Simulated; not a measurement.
ZnSiP2:
```
CELL_PARAMETERS angstrom
     -2.65298     2.65298     5.19070
      2.65298    -2.65298     5.19070
      2.65298     2.65298    -5.19070
ATOMIC_POSITIONS crystal
  Zn 0.75000 0.25000 0.50000
  Zn 0.00000 0.00000 0.00000
  Si 0.25000 0.75000 0.50000
  Si 0.50000 0.50000 0.00000
  P  0.13787 0.12500 0.51287
  P  0.61213 0.62500 0.48713
  P  0.37500 0.86213 0.98713
  P  0.87500 0.38787 0.01287
```

Tensor components refer to the Cartesian frame of this cell.

Problem. Give the proper piezoelectric stress tensor with relaxed ions from LDA (plane waves, PAW).

Solution. In C/m², rows x, y, z, Voigt columns; mesh uncertainty up to 0.01.
```
0.00  0.00  0.00  0.00  0.00  0.00
0.00  0.00  0.00  0.00  0.00  0.00
0.00  0.00  0.00  0.00  0.00  0.07
```

The elastic tensor of the same run (GPa):

```
 152  68.6  72.4   0.0   0.0   0.0
68.6   152  72.4   0.0   0.0   0.0
72.4  72.4   151   0.0   0.0   0.0
 0.0   0.0   0.0  75.4   0.0   0.0
 0.0   0.0   0.0   0.0  75.4   0.0
 0.0   0.0   0.0   0.0   0.0  74.2
```

Problem. Convert to strain constants d = e·S.

Solution. In pC/N:
```
 0.0   0.0   0.0  -0.1   0.0   0.0
 0.0   0.0   0.0   0.0  -0.1   0.0
 0.0   0.0   0.0   0.0   0.0   0.9
```

Space group I-42d (chalcopyrite). The cell was relaxed with LDA under the symmetry of its start; phonons on a q-mesh show no instability.

Potentials: the later of the program's two PAW sets.
